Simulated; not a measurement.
Problem. NiH (rock salt, Fm-3m) is relaxed with DFT-PBE with PAW potentials. What lattice parameters of the conventional cell result?

Solution. a = 3.723 Å.

Problem. Is it a metal or does it have a gap at this level?

Solution. No gap at this level.

The first step of the workflow began from a Materials Project structure, measured or hypothetical; the Crystallography Open Database copy checked does not list it. Its standing as an ambient phase is unchecked. The cell was relaxed with PBE under the symmetry of its start; whether a distortion lowers the energy is not shown. The run is not spin-polarised.

Potentials: the later of the program's two PAW sets.
